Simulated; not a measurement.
SmBPd$_{3}$: single run

Run with:

```bash
dft run input.yaml --threads 1 --pin off --max-ram 2560MiB --backend cpu --events-out ev --progress --plain --runs-dir out
```

Input:

```yaml
crystal:
  lattice:
    - [3.980572, -0.007599, -0.058913]
    - [-0.007599, 4.153759, -0.066197]
    - [-0.058913, -0.066197, 4.137121]
  atoms:
    - { symbol: Sm, position: [0.002884, 0.995304, 0.995147], spin: 5.4 }
    - { symbol: B, position: [0.494038, 0.492384, 0.4958] }
    - { symbol: Pd, position: [0.997825, 0.502368, 0.494628] }
    - { symbol: Pd, position: [0.500161, 0.995969, 0.507086] }
    - { symbol: Pd, position: [0.498508, 0.504309, 0.999313] }
kpoints:
  mp_grid: { grid: [5, 4, 4], shift: [0.5, 0.0, 0.0] }
magnetization:
  spin_polarized: true
scf:
  occupations: { method: fermi_dirac }
  max_iter: 60
hamiltonian:
  pseudopotentials: { kind: paw }
  xc: pbe
basis:
  ecutwfc: 420
output:
  forces: true
  stress: true
  eigenvalues: true
accuracy: [1, 2]
```

Origin of the cell: a strained cell with displaced atoms, so it need not be a known compound.

Output:

```
Error: YAML parse error: error: line 28 column 11: expected string scalar
  --> <input>:28:11
   |
26 |   stress: true
27 |   eigenvalues: true
28 | accuracy: [1, 2]
   |           ^ expected string scalar
```

**Question.** Why did it fail?

**Answer.** It holds a value of the wrong type: `accuracy` typed as [1, 2]. The input was rejected before any iteration.

Time and hardware: the run behind this (5 atoms in its input) lasted 0.03 s of wall time on one thread of Intel Xeon Platinum 8259CL (Skylake/Cascade Lake). The host was shared with other jobs. The program was a development build.
